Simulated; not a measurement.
The relaxation started from an entry of Materials Project.

One stationary structure of ZrRh. Calculation: PBEsol (plane waves to 420 eV, PAW, scalar-relativistic).

```
CELL_PARAMETERS angstrom
      4.61380     0.00000     0.00000
      0.00000     3.07266     0.00000
      0.00000     0.00000     4.85763
ATOMIC_POSITIONS crystal
  Zr 0.25000 0.50000 0.76637
  Zr 0.75000 0.50000 0.23363
  Rh 0.75000 0.00000 0.71288
  Rh 0.25000 0.00000 0.28712
```

**Question.** Determine the symmetry and give the standard cell with its independent sites.

**Answer.** Space group Pmma (No. 51); a = 4.6138 Å, b = 3.0727 Å, c = 4.8576 Å, α = β = γ = 90.00°

```
atom  site  symmetry       x       y       z
----  ----  --------  ------  ------  ------
Zr      2f       mm2  0.7500  0.5000  0.2336
Rh      2e       mm2  0.2500  0.0000  0.2871
```

This is the AFLOW prototype AB_oP4_51_e_f (B19, as in CdAu).

**Question.** Give the shortest distances between elements (the closest pairs, up to four, under 3.6 Å).

**Answer.** Rh–Zr 2.78 Å; Zr–Zr 3.07 Å; Rh–Rh 3.07 Å.

```yaml
volume_per_atom: 17.22 Å³
band_gap: zero (metallic)
Density of states at the Fermi level: about 0.90 states/eV/atom (0.05 eV Fermi–Dirac broadening, 10×15×10 k-mesh)
```

No spin polarisation in the result.

The run could not lose the symmetry of its start.
